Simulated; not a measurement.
WN in space group P-6m2 (No. 187; W on 1a, N on 1f) at seven volumes, DFT-r²SCAN with PAW potentials, shape and atoms relaxed at each. One row is withheld.

```csv
V (Å³/atom),P (GPa)
9.264,46.32
9.569,28.32
9.874,13.01
10.180,0.00
10.485,-11.05
10.791,?
11.096,-28.40
```

### Question
Fit the shown pressures and predict the withheld one.

### Answer
P = (3/2)B₀(x^(7/2) − x^(5/2))[1 + (3/4)(B′ − 4)(x − 1)] with x = (V₀/V)^(2/3). Least squares on the six rows gives V₀ = 10.180 Å³/atom, B₀ = 399 GPa, B′ = 4.42. At V = 10.791, x = 0.9619 and P = -20.45 GPa. The run itself gave -20.43 GPa.

The cell is a constructed one: a structure type filled with these elements; the Crystallography Open Database files this formula in space group No. 187, but the cells were not matched. Whether it is the stable phase at ambient conditions was not checked. Symmetry was held in the r²SCAN relaxation; whether a distortion lowers the energy is not shown. The run is not spin-polarised. Spin–orbit coupling is left out wherever it is not named.

Potentials: the later of the program's two PAW sets.
